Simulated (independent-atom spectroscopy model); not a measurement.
**Ion backscattering of TbMnB₄**

Material: TbMnB₄, density 7.302 g/cm³ (from a DFT-relaxed cell). Calculated for a thin film: kinematic factor at the mean atomic weight, Rutherford cross section in the laboratory frame with L'Ecuyer screening, area = atoms × cross section. Energy loss, isotope splitting and nuclear resonances are left out, resolution is ideal, and atoms about as light as the ion give no peak.

Input settings:

```yaml
task: "rbs"
elements: ["Tb", "Mn", "B"]
counts: [1, 1, 4]
density: 7.302   # g/cm^3
ion: "He"
ion_energy: 2.0   # MeV
scattering_angle: 160   # deg
```

Conditions: 2 MeV ⁴He ions, scattering angle 160°.

| energy (keV) | assignment | relative intensity | kinematic factor | cross section (b/sr) |
| --- | --- | --- | --- | --- |
| 442 | B | 1.8 | 0.2209 | 0.0261 |
| 1507 | Mn | 14.8 | 0.7534 | 0.849 |
| 1814 | Tb | 100.0 | 0.9069 | 5.74 |

Q: How do the shares of the listed intensity compare with the atomic fractions?

A: Tb: 85.8 % of the intensity, 16.7 % of the atoms; Mn: 12.7 % of the intensity, 16.7 % of the atoms; B: 1.6 % of the intensity, 66.7 % of the atoms. The Rutherford cross section grows roughly as Z².
